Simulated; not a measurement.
NiGe:
```xyz
2
Lattice="2.9292 0.0000 0.0000 0.0000 2.9292 0.0000 0.0000 0.0000 2.9292" Properties=species:S:1:pos:R:3 pbc="T T T"
Ni     0.0000     0.0000     0.0000
Ge     1.4646     1.4646     1.4646
```

Relaxed with PBEsol. Special points in fractions of this cell's reciprocal vectors: Γ (0.000, 0.000, 0.000); X (0.000, 0.500, 0.000); M (0.500, 0.500, 0.000); R (0.500, 0.500, 0.500).

Question: List the band energies nearest the Fermi level at these points for plane-wave PAW PBEsol with spin–orbit coupling.

Answer: In eV from the Fermi level; about four levels below and three above (degenerate sets whole), none deeper than 8.9 eV; points with the same levels are listed once.

```csv
k,below,above
Γ,-1.83 -1.83 -1.83 -1.83 -1.69 -1.69,2.29 2.29 2.63 2.63 2.63 2.63
X,-1.74 -1.74 -1.06 -1.06,6.81 6.81 7.09 7.09
M,-1.27 -1.27 -0.15 -0.15,1.23 1.23 7.45 7.45
R,-1.24 -1.24 -1.24 -1.24,1.98 1.98 2.11 2.11 2.11 2.11
```

Space group Pm-3m (CsCl type). A made-up cell: these elements were put on the sites of a structure type; neither database checked (COD, Materials Project) lists it. COD files the formula under space group No. 62, so this cell is another polymorph or a model. Its standing as an ambient phase is unchecked. Symmetry was held in the PBEsol relaxation; of distortions, only those at the zone centre were tested. The workflow began spin-polarised and lost its moments.

Potentials: the earlier of the program's two PAW sets. The files were generated under PBE; for other functionals the program regenerates the frozen cores, and for LDA and PBEsol the local potential too.
